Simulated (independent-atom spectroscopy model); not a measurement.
Calculated: angle-resolved photoelectron peak ratio of a uniform film on a substrate, with effective attenuation lengths from TPP-2M inelastic mean free paths (nominal band gaps) corrected for elastic scattering by the single-scattering albedo, Dirac-Hartree-Slater cross sections, magic-angle geometry in the dipole approximation. Angles are from the surface normal. Film MgO (3.23 g/cm³) on InP (4.81 g/cm³), photon energy 1486.7 eV, peaks Mg 1s (film) and In 3d5/2 (substrate).

Attenuation lengths: 0.568 nm for the film peak in the film, 2.27 nm for the substrate peak in the film and 1.98 nm in the substrate.

Problem. The model is R = R∞·[1 − exp(−d/(L_f cos θ))]/exp(−d/(L_s cos θ)), with L_f and L_s the lengths of the film and substrate peaks in the film, and R∞ = 0.6102 the ratio of the two bulk signals. How thick is the film?

```
emission angle (°)  film/substrate ratio
                 0                 0.445
                10                 0.451
                20                 0.469
                30                 0.502
                40                 0.555
                45                 0.593
                50                 0.640
                55                 0.702
```

Solution. d = 0.50 nm. At normal emission 1 − exp(−d/L_f) = 0.585 and exp(−d/L_s) = 0.803, which gives R ≈ 0.445.
